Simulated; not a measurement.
Consider the following.

Gd₂CCl₂:
```
Gd2CCl2
1.0
    3.75492     0.00000     0.00000
   -1.87746     3.25185     0.00000
    0.00000     0.00000     9.30389
Cl Gd C
2 2 1
Direct
  0.33333   0.66667   0.83510
  0.66667   0.33333   0.16490
  0.33333   0.66667   0.35283
  0.66667   0.33333   0.64717
  0.00000   0.00000   0.50000
```
The run is spin-polarised.

This is the r²SCAN+D4-relaxed structure.

Task: All from r²SCAN+D4 (plane waves, PAW), unless another level is named. Estimate the magnetic order.

Result: ferromagnetic.

Space group P-3m1. The workflow started from an entry of the Crystallography Open Database (COD). Its standing as an ambient phase is unchecked. The r²SCAN+D4 relaxation kept the symmetry of its start; whether a distortion lowers the energy is not shown. Magnetic state: ferromagnetic, chosen from 2 collinear starts compared on coarse meshes (ties went to the first, and starts can fall back to one state), not a proven ground state. The 4f shell is in the valence, and the state reached may lie above the lowest one. Other orbital occupations within this spin state were not tried. No Hubbard U is applied. Scalar-relativistic: spin–orbit coupling is off unless named, which matters more the heavier the elements.

Potentials: the later of the program's two PAW sets.
